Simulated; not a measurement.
CsCl (rock salt, Fm-3m) at seven volumes, DFT-HSE06 with PAW potentials, scaled uniformly. One row is withheld.

```
V (Å³/atom)  P (GPa)  gap on the k-mesh (eV)
-----------  -------  ----------------------
39.691          1.56                    6.38
40.999             ?                       ?
42.308          0.43                    6.22
43.616          0.00                    6.13
44.925         -0.35                    6.05
46.233         -0.64                    5.96
47.542         -0.89                    5.87
```

Q: Fit the shown pressures and predict the withheld one.

A: Third-order Birch–Murnaghan: P = (3/2)B₀(x^(7/2) − x^(5/2))[1 + (3/4)(B′ − 4)(x − 1)] with x = (V₀/V)^(2/3). Least squares on the six rows gives V₀ = 43.627 Å³/atom, B₀ = 12.90 GPa, B′ = 5.19. At V = 40.999, x = 1.0423 and P = 0.94 GPa. The run itself gave 0.94 GPa.

Q: Do the same for the gap.

A: A parabola in y = ln(V/V₀) gives E_g = 6.13 + (-2.8)y + (-2)y² eV; at y = -0.0621 that is 6.30 eV. The run gave 6.30 eV.

The workflow started from a Materials Project entry (that database holds measured and hypothetical structures alike); the Crystallography Open Database files this formula in space group No. 225, but the cells were not matched. It is not the phase usual at ambient conditions (space group No. 221). The cell was relaxed with HSE06 under the symmetry of its start; whether a distortion lowers the energy is not shown. Spin–orbit coupling is left out wherever it is not named.

Potentials: the earlier of the program's two PAW sets. The files were generated under PBE; for other functionals the program regenerates the frozen cores, and for LDA and PBEsol the local potential too.
